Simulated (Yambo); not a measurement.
Quantum ESPRESSO input (LDA, PseudoDojo standard norm-conserving files, scalar-relativistic) whose wavefunctions are converted with p2y:

```
&CONTROL
  calculation = 'nscf'
  pseudo_dir = './pseudo'
  outdir = './out'
/
&SYSTEM
  ibrav = 0
  nat = 10
  ntyp = 3
  ecutwfc = 84.0
  ecutrho = 336.0
  occupations = 'fixed'
  force_symmorphic = .true.
  nbnd = 288
/
&ELECTRONS
  conv_thr = 1e-08
  diago_full_acc = .true.
  diago_thr_init = 1e-08
/
ATOMIC_SPECIES
F 18.9984 F.upf
Al 26.9815 Al.upf
Cs 132.9055 Cs.upf
CELL_PARAMETERS angstrom
  0.000000000000   4.625045000000   4.625045000000
  4.625045000000   0.000000000000   4.625045000000
  4.625045000000   4.625045000000   0.000000000000
ATOMIC_POSITIONS crystal
F   0.803460000000   0.196540000000   0.196540000000
F   0.196540000000   0.803460000000   0.803460000000
F   0.196540000000   0.803460000000   0.196540000000
F   0.803460000000   0.196540000000   0.803460000000
F   0.196540000000   0.196540000000   0.803460000000
F   0.803460000000   0.803460000000   0.196540000000
Al   0.000000000000   0.000000000000   0.000000000000
Cs   0.750000000000   0.750000000000   0.750000000000
Cs   0.250000000000   0.250000000000   0.250000000000
Cs   0.500000000000   0.500000000000   0.500000000000
K_POINTS automatic
1 1 1 0 0 0
```

Yambo's initialisation report on symmetry, reciprocal space, the k grid and the gaps on this mesh:

```
  [02.02] Symmetries
  ==================

  Inversion symmetry    : yes
  Spatial inversion     : yes
  Inversion index       :  25
  K-space Time-reversal : no
  Magnetic symmetries   : no
  Group table correct   : yes
  Symmetries units      :  [cc]

  [02.03] Reciprocal space
  ========================

  nG shells         :   869
  nG charge         :  138863
  nG WFs            :  17261
  nC WFs            :  17261
  G-vecs. in first 80 shells:  [ Number ]
     1    9   15   27   51   59   65   89  113
    137   169   181   229   259   283   307   331   339
    387   411   459   531   537   561   609   645   701
    725   749   821   869   893   941   965  1037  1067
   1139  1211  1243  1291  1363  1411  1459  1471  1591
   1639  1687  1759  1807  1837  1893  1917  1989  2085
   2109  2133  2229  2277  2397  2421  2445  2565  2637
   2685  2733  2741  2837  2891  2975  3071  3119  3143
    3215   3287   3383   3479   3527   3647   3695   3719
  ...
  Shell energy in first 80 shells:  [ mHa ]
    0.00000      193.803      258.405      516.809      710.612      775.214      1033.62      1227.42      1292.02
    1550.43      1744.23      2067.24      2261.04      2325.64      2584.05      2777.85      2842.45      3100.85
    3294.66      3359.26      3617.66      3811.47      4134.47      4328.28      4392.88      4651.28      4845.08
    4909.69      5168.09      5361.89      5426.49      5684.90      5878.70      6201.71      6395.51      6460.11
    6718.52      6912.32      6976.92      7429.13      7493.73      7752.14      7945.94      8268.94      8462.75
    8527.35      8785.75      8979.56      9044.16      9302.56      9496.37      9560.97      9819.37      10013.2
    10336.2      10530.0      10594.6      10853.0      11046.8      11111.4      11369.8      11563.6      11628.2
    11886.6      12080.4      12403.4      12597.2      12661.8      12920.2      13114.0      13178.6      13437.0
    13630.8      13695.4      13953.8      14147.6      14470.7      14664.5      14729.1      14987.5
  ...

  [02.04] K-grid lattice
  ======================

  Compatible Grid is   : 0D
  K lattice UC volume  :  0.185766 [a.u.]

  IBZ K-points                                      :  1
  BZ  K-points                                      :  1

  K/Q-points units:
  rlu = crystal or reduced units; cc = cartesian coordinates; iku = interal k-units

  K [1]          [rlu]:  0.000000  0.000000  0.000000
         WF components:  17261

  [02.05] Energies & Occupations
  ==============================

  [X] === General ===
  [X] Electronic Temperature                        :  0.000000  0.000000 [eV K]
  [X] Bosonic    Temperature                        :  0.000000  0.000000 [eV K]
  [X] Finite Temperature mode                       : no
  [X] El. density                                   :  0.36388E+24 [cm-3]
  [X] Fermi Level                                   :  2.226791 [eV]

  [X] === Gaps and Widths ===
  [X] Conduction Band Min                           :  6.235040 [eV]
  [X] Valence Band Max                              :  0.000000 [eV]
  [X] Filled Bands                                  :   36
  [X] Empty Bands                                   :   37  288
  [X] Direct Gap                                    :  6.235040 [eV]
  [X] Direct Gap localized at k                     :  1
```
The gaps are LDA values on this mesh alone; only operations without fractional translations are kept.

Geometry of the Materials Project entry, not relaxed at this level.
